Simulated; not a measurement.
With DFT-PBEsol with PAW potentials, AlBN₂ in the chalcopyrite structure (I-42d) relaxes to a = 4.088 Å, c = 7.618 Å. Al has 4 nearest neighbours from 1.88 Å (tetrahedral); B has 4 nearest neighbours from 1.60 Å (tetrahedral). Against the elements it lies at -1.17 eV/atom, with no fitted shifts.

It is gapped at this level: 2.69 eV (direct). The valence maximum lies at Γ and the conduction minimum at Γ. HSE06 on the same cell gives 4.07 eV. The electron mass is 0.35, 0.35, 0.42 mₑ (principal values). The hole mass is 0.39, 0.88, 0.88 mₑ (principal values).

The bulk modulus is 268 GPa. The relaxed-ion elastic constants in GPa are C11 = 487, C12 = 158, C13 = 210, C33 = 334, C44 = 256, C66 = 216. The elastic constants imply a Debye temperature near 1190 K. Perturbation theory gives ε∞ = 4.84 (xx = yy), 4.93 (zz). Letting the ions move raises it to ε0 = 8.85 (xx = yy), 10.5 (zz). Born charges are Al +2.68, B +2.09, N -2.39 e. The phonon dispersion is stable (no imaginary branch). Without the LO–TO term the highest mode at Γ lies at 869 cm⁻¹.

The start of the workflow was typed in or built on a structure type; neither database checked (COD, Materials Project) lists it. Its standing as an ambient phase is unchecked. The PBEsol relaxation kept the symmetry of its start. The volume moved by -19 % from the start of the relaxation. The references are the lowest solids computed at this level, not always the standard phases (solids in place of the gases).

Potentials: the later of the program's two PAW sets.
